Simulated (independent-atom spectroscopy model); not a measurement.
## Ion backscattering of NaAsF₆

Material: NaAsF₆, density 3.323 g/cm³ (from a DFT-relaxed cell). Simulated ion backscattering from a thin film (Rutherford cross sections with L'Ecuyer screening, mean atomic weights, no energy loss or resonances); ideal resolution, and atoms about as light as the ion give no peak.

Input settings:

```yaml
task: "rbs"
elements: ["Na", "As", "F"]
counts: [1, 1, 6]
density: 3.323   # g/cm^3
ion: "He"
ion_energy: 2.0   # MeV
scattering_angle: 170   # deg
```

Conditions: 2 MeV ⁴He ions, scattering angle 170°.

```
energy (keV)  assignment  relative intensity  kinematic factor  cross section (b/sr)
         856           F                41.2            0.4278                0.0974
         995          Na                10.6            0.4974                 0.150
        1617          As               100.0            0.8087                  1.42
```
